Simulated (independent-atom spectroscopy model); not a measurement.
# Photoelectron survey of MgMn₂Ag₂O₆

Material: MgMn₂Ag₂O₆, density 5.572 g/cm³ (from a DFT-relaxed cell). Simulated without chemical shifts from Dirac-Slater cross sections, dipole angular factors and TPP-2M paths; analyser transmission is flat. The TPP-2M gap parameter is set to 0, which shortens the paths if the solid is an insulator. At this photon energy non-dipole terms are ignored and TPP-2M is extrapolated. Listed are full shells bound by more than 14 eV, with kinetic energy above 150 eV and area above 1 % of the strongest (a doublet is listed only if both partners pass the cuts on binding and kinetic energy, and then whole if its stronger partner passes 1 %); Auger lines and the 2s levels of N, O and F are left out, and shallow levels are bands in real solids.

Conditions: photon energy 2984.3 eV, 90° between source and analyser.

```tsv
binding energy (eV)	assignment	relative intensity
47.2	Mn 3p	11.4
58.3	Ag 4p3/2	18.8
63.7	Ag 4p1/2	10.1
82.3	Mn 3s	10.2
88.6	Mg 2s	3.2
97.0	Ag 4s	11.4
368.3	Ag 3d5/2	59.0
374.0	Ag 3d3/2	41.6
532.0	O 1s	67.3
573.0	Ag 3p3/2	100.0
603.8	Ag 3p1/2	52.1
638.7	Mn 2p3/2	54.4
649.9	Mn 2p1/2	28.4
719.0	Ag 3s	47.5
769.1	Mn 2s	56.4
1303.0	Mg 1s	38.3
```
